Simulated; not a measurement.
Monolayer WGeN4Si (Janus MA2Z4-type, P3m1 in the vacuum cell, 7 atoms) is relaxed with PBE (plane waves, PAW). What in-plane lattice and thickness result?

a = 2.967 Å; 7.23 Å between the outermost nuclei.

Band gap: 1.63 eV (indirect). Valence-band maximum: close to Γ, on a nearly flat ring around it (the direction from Γ is not resolved). Conduction-band minimum: at K. Ionisation potential (Kohn–Sham): 5.46 from the upper, 4.99 eV from the lower vacuum level. Electron affinity (Kohn–Sham): 3.82 from the upper, 3.36 eV from the lower vacuum level. Electron effective mass, in the valley at K: 0.31 mₑ. Step of the vacuum level across the layer: 0.46 eV.

The layer was typed in or built on a layer type; whether it exists free-standing was not checked. Symmetry was held in the PBE relaxation; its stability against distortions is not shown here. No spin polarisation was allowed. Scalar-relativistic: spin–orbit coupling is off unless named, which matters more the heavier the elements.

Potentials: the later of the program's two PAW sets.
